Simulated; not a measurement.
**Property card for ZrGaCo**

ZrGaCo:
```
ZrGaCo
1.0
    6.98497     0.00000     0.00000
   -3.49249     6.04916     0.00000
    0.00000     0.00000     3.28217
Zr Ga Co
3 3 3
Direct
  0.40033   0.40033   0.50000
  0.00000   0.59967   0.50000
  0.59967   0.00000   0.50000
  0.73515   0.73515   0.00000
  0.00000   0.26485   0.00000
  0.26485   0.00000   0.00000
  0.66667   0.33333   0.00000
  0.33333   0.66667   0.00000
  0.00000   0.00000   0.50000
```
The run is spin-polarised; directions of the spins, atom by atom: 0 0 0 0 0 0 ↑ ↑ ↑.

Space group P-62m (No. 189); conventional cell a = 6.9850 Å, b = 6.9850 Å, c = 3.2822 Å, α = 90.00°, β = 90.00°, γ = 120.00°.

Method: the unnamed program at the r²SCAN level (PAW). Structure relaxed to zero pressure with the same functional. Other levels are named where they apply.

Cell and energy:

```yaml
volume_per_atom: 15.41 Å³
density: 7.90 g/cm³
Formation energy from the elements (no fitted shifts): -0.52 eV/atom
```

Electronic structure:

```yaml
electronic_character: metallic (no gap)
Density of states at the Fermi level: 0.60 states/eV per atom (mean over ±0.08 eV)
```

Magnetism:

```yaml
magnetic_order: ferrimagnetic
net_moment: 0.16 μB per atom
```

The workflow started from a Materials Project entry (that database holds measured and hypothetical structures alike); the Crystallography Open Database copy checked does not list it. Whether it is the stable phase at ambient conditions was not checked. The cell keeps a stress of up to 0.3 GPa. The r²SCAN relaxation kept the symmetry of its start, as lowered by the spin order; its stability against distortions is not shown here. Magnetic state: ferrimagnetic, the only order run, not a proven ground state. The program gave a warning on the electronic state, which may not be the lowest. For itinerant 3d metals, meta-GGAs of the SCAN family and hybrids are commonly reported to give too large moments. Point labels and valley counts follow the cell and symmetry of the run, lower than the named group. Axis ratios of metals converge slowly with the k-mesh, so a and c are less sure than the volume. The references are the lowest solids computed at this level, not always the standard phases. Scalar-relativistic: spin–orbit coupling is off unless named, which matters more the heavier the elements.

Potentials: the later of the program's two PAW sets.
